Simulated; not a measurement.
According to PBE in a plane-wave PAW code, TlI in the CsCl type structure (Pm-3m) relaxes to a = 4.285 Å. Tl has 8 nearest neighbours from 3.71 Å (cubic); I has 8 nearest neighbours from 3.71 Å (cubic). Its formation energy from the elements is -0.63 eV/atom, with no fitted shifts.

It is gapped at this level: 1.82 eV (indirect). The valence maximum lies on the Γ–R line, 34 % of the way from Γ and the conduction minimum at R. The hole mass is 0.27, 1.6, 1.6 mₑ (principal values).

The bulk modulus is 16.5 GPa.

The first step of the workflow began from a Materials Project structure, measured or hypothetical; the Crystallography Open Database files this formula in space group No. 221, but the cells were not matched. Its standing as an ambient phase is unchecked. Symmetry was held in the PBE relaxation; its stability against distortions is not shown here. The references are the lowest solids computed at this level, not always the standard phases. Spin–orbit coupling is left out wherever it is not named.

Potentials: the later of the program's two PAW sets.
